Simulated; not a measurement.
**RaCu, relaxed from a CuAu-type start to space group Pm-3m (read at 0.02 Å)**

Computed with an electronic-structure code (plane waves, PAW, 600 eV cutoff): r²SCAN, scalar-relativistic, no spin polarisation, 8×8×8 k-mesh, Gaussian smearing of 0.05 eV; PAW files: the program's generated set soft_2.

```xyz
2
Lattice="4.0704 0.0000 0.0000 0.0000 4.0704 0.0000 0.0000 0.0000 4.0613" Properties=species:S:1:pos:R:3 pbc="T T T"
Ra    0.0000    0.0000    0.0000
Cu    2.0352    2.0352    2.0307
```

The start was a prototype's sites filled with these elements, not a measured cell.

Cell and atoms are those of this level's equilibrium.

The cell has space group Pm-3m (read at 0.01 Å). In it the stress is -0.03, -0.03, 0.04, 0.00, 0.00, 0.00 GPa and the largest force component 0.000 eV/Å. Each change below starts from this cell, without further relaxation. Stress is in GPa, positive in compression, in the order xx, yy, zz, yz, xz, xy; energies are counted from the cell above and are free energies with the smearing's entropy, which match forces and stress in a metal.

Task: What happens when atom 1 (Ra) is moved by 0.05 Å along z?

Result: The energy changes by 1.6 meV per cell, and the force on it along the shift is -0.064 eV/Å (−F/u = 1.27 eV/Å²). Stress: -0.01, -0.01, 0.05, 0.00, 0.00, 0.00.
```tsv
atom	Fx (eV/Å)	Fy	Fz
Ra1	0.000	0.000	-0.064
Cu2	0.000	0.000	0.064
```
In a harmonic crystal the energy would rise by −½F·u = ½ × 1.27 × 0.05² eV = 1.6 meV, which matches.

Task: What stress follows from an engineering strain of -2 % in zz, atoms carried along?

Result: 0.16, 0.16, 0.83, 0.00, 0.00, 0.00 GPa; the energy changes by 3.6 meV per cell.
The change of the stress over the strain gives a clamped-atom stiffness of about 40 GPa for this component, a secant value that lies under the elastic constant in tension and over it in compression, by several per cent for each per cent of strain.
In a harmonic crystal the energy would rise by V(½Cε² − σ₀ε), with σ₀ the stress of the unstrained cell, = 3.7 meV, which matches.

Task: All atoms and the cell are disturbed at random:
```
CELL_PARAMETERS angstrom
4.09586 0.02638 0.02073
0.02638 4.12222 0.02354
0.02068 0.02349 4.01542
ATOMIC_POSITIONS crystal
Ra 0.98991 0.01230 0.01317
Cu 0.51009 0.48770 0.48683
```
Give the energy change, the stress and the forces.

Result: 20.7 meV per cell; stress -0.20, -0.39, 0.41, 0.10, -0.09, -0.11 GPa.
```
atom  Fx (eV/Å)      Fy      Fz
 Ra1      0.116  -0.127  -0.135
 Cu2     -0.116   0.127   0.135
```

Scalar-relativistic only: spin–orbit splittings of the heavy atoms' levels are missing.

Time and hardware: 4 timed runs behind this (r2SCAN single point; inputs of 2 atoms) took 42 s to 4.3 min of wall time each, on 2 threads (processor not recorded). The program was a development build.
